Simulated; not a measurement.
Monolayer Ti2CF2 (M2XT2 MXene (fcc sites)-type, P-3m1 in the vacuum cell, 5 atoms) under equal strain ε along x and y, atoms relaxed, plane-wave PAW PBE. Strained cells keep size and symmetry, so buckling is not allowed; words on stability below refer to the unstrained layer.

```tsv
ε (%)	tension xx (N/m)
-4	?
-2	-5.15
0	-0.01
2	4.58
4	8.52
```

Problem. Fit the shown tensions and predict the withheld one.

Solution. A parabola gives σ = 0.01 + 243.0ε + (-750)ε² N/m, whose slope estimates C11 + C12. At ε = -0.04 that is -10.91 N/m. The run itself gave -10.51 N/m.

The layer was typed in or built on a layer type; whether it exists free-standing was not checked. The PBE relaxation kept the symmetry of its start; its stability against distortions is not shown here. No spin polarisation was allowed.

Potentials: the later of the program's two PAW sets.
